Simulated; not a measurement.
Si:
```cif
data_Si4
_chemical_formula_sum 'Si4'
_space_group_name_H-M_alt 'P63/mmc'
_space_group_IT_number 194
_space_group_name_Hall '-P 6c 2c'
_cell_length_a 3.82521
_cell_length_b 3.82521
_cell_length_c 6.32354
_cell_angle_alpha 90.000
_cell_angle_beta 90.000
_cell_angle_gamma 120.000
loop_
_atom_site_label
_atom_site_type_symbol
_atom_site_symmetry_multiplicity
_atom_site_Wyckoff_symbol
_atom_site_fract_x
_atom_site_fract_y
_atom_site_fract_z
_atom_site_occupancy
Si1 Si 4 f 0.33333 0.66667 0.06298 1
```

Relaxed at zero pressure with plane-wave PAW PBEsol.

Question: The volume is lowered by 9 % and shape and atoms relax at that volume. What pressure results, and how do the axes share the change?

Answer: 10.8 GPa; a -3.2 %, b -3.2 %, c -2.9 %; the energy rises by 56 meV/atom.

Question: The gap sampled on the k-mesh is 0.30 eV before. And after?

Answer: 0.07 eV.

Question: Give the new structure.

Answer: 
Space group P6₃/mmc (No. 194); a = b = 3.704 Å, c = 6.138 Å, α = β = 90.00°, γ = 120.00°

```json
[
 {"atom": "Si", "site": "4f", "symmetry": "3m.", "x": "0.3333", "y": "0.6667", "z": "0.0634"}
]
```

The phase is kept; no other phase was compared at this pressure.

Space group P6_3/mmc. The workflow started from a Materials Project entry (that database holds measured and hypothetical structures alike); the Crystallography Open Database copy checked does not list it. It is not the phase usual at ambient conditions (space group No. 227). The cell was relaxed with PBEsol under the symmetry of its start; whether a distortion lowers the energy is not shown.

Potentials: the earlier of the program's two PAW sets. The files were generated under PBE; for other functionals the program regenerates the frozen cores, and for LDA and PBEsol the local potential too.
